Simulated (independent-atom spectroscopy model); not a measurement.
Model calculation of the refractive index n = 1 − δ + i β from Henke atomic scattering factors, independent atoms; the tables cover 30 eV to 30 keV.

The intended calculation: Si₃CCl₈, density 1.784 g/cm³, photon energy 22162.9 eV.

Q: This was typed. What does the program do?

```yaml
formula: Si3CCl8
density: -1.784   # g/cm3
photon_energy: 22162.9   # eV
```

A: It refuses the input: density must be positive. The density has a minus sign. The sound input gives δ = 7.341e-07 and β = 3.674e-09.
